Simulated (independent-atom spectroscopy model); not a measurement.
X-ray reflectivity of Ta / TaN / GaN / SiO₂

Simulated: specular X-ray reflectivity by Parratt recursion with Névot-Croce roughness and Henke factors; no beam divergence or background; θ is the grazing angle of incidence, not 2θ. Photon energy 8047.8 eV; layers from the top.

```
layer  density (g/cm³)  thickness (nm)  roughness of its top (nm)
   Ta             16.5            8.21                       0.27
  TaN            13.49            24.6                       0.95
  GaN             5.31            3.72                       0.26
 SiO₂              2.2       substrate                       0.79
```

| θ (°) | log₁₀ R |
| --- | --- |
| 0.08 | -0.01 |
| 0.11 | -0.02 |
| 0.14 | -0.02 |
| 0.17 | -0.03 |
| 0.2 | -0.03 |
| 0.23 | -0.04 |
| 0.26 | -0.04 |
| 0.29 | -0.05 |
| 0.32 | -0.06 |
| 0.35 | -0.07 |
| 0.38 | -0.08 |
| 0.41 | -0.10 |
| 0.44 | -0.13 |
| 0.47 | -0.21 |
| 0.5 | -0.34 |
| 0.53 | -0.52 |
| 0.56 | -0.67 |
| 0.59 | -0.80 |
| 0.62 | -1.15 |
| 0.65 | -1.25 |
| 0.68 | -1.34 |
| 0.71 | -1.73 |
| 0.74 | -1.81 |
| 0.77 | -1.65 |
| 0.8 | -1.85 |
| 0.83 | -2.15 |
| 0.86 | -1.88 |
| 0.89 | -1.81 |
| 0.92 | -2.11 |
| 0.95 | -2.36 |
| 0.98 | -2.06 |
| 1.01 | -2.05 |
| 1.04 | -2.46 |
| 1.07 | -2.74 |
| 1.1 | -2.34 |
| 1.13 | -2.34 |
| 1.16 | -2.81 |
| 1.19 | -3.04 |
| 1.22 | -2.56 |
| 1.25 | -2.55 |

The reflectivity stays below one half from 0.5° on. Away from its ends the grid shows 5 minima deeper than 0.02 in log₁₀ R, and log₁₀ R is -2.5 at 1.25°.
